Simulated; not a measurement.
Space group Pm-3m (No. 221); a = b = c = 3.1972 Å, α = β = γ = 90.00°

```tsv
atom	site	symmetry	x	y	z
Ge	1a	m-3m	0.0000	0.0000	0.0000
Si	1b	m-3m	0.5000	0.5000	0.5000
```

Q: Which lines does a powder of this crystal give with Cu Kα radiation (λ = 1.54184 Å)?

A: Simulated powder pattern, Cu Kα, λ = 1.54184 Å (kinematic, ideal powder, no thermal factors, no anomalous dispersion; the 30 strongest lines at most, above 1 %, up to 2θ = 90°):

```tsv
2θ (°)	d (Å)	I/Imax (%)	hkl
27.91	3.197	26	(100)
39.88	2.261	100	(110)
49.37	1.846	7.5	(111)
57.66	1.599	17	(200)
65.25	1.430	9.4	(210)
72.40	1.305	33	(211)
86.00	1.130	11	(220)
```

The structure was relaxed: PBEsol, not spin-polarised, no dispersion term. This is a model phase: the elements were set into a structure type, and it need not exist. Analysis: spglib and pymatgen, 0.01 Å.
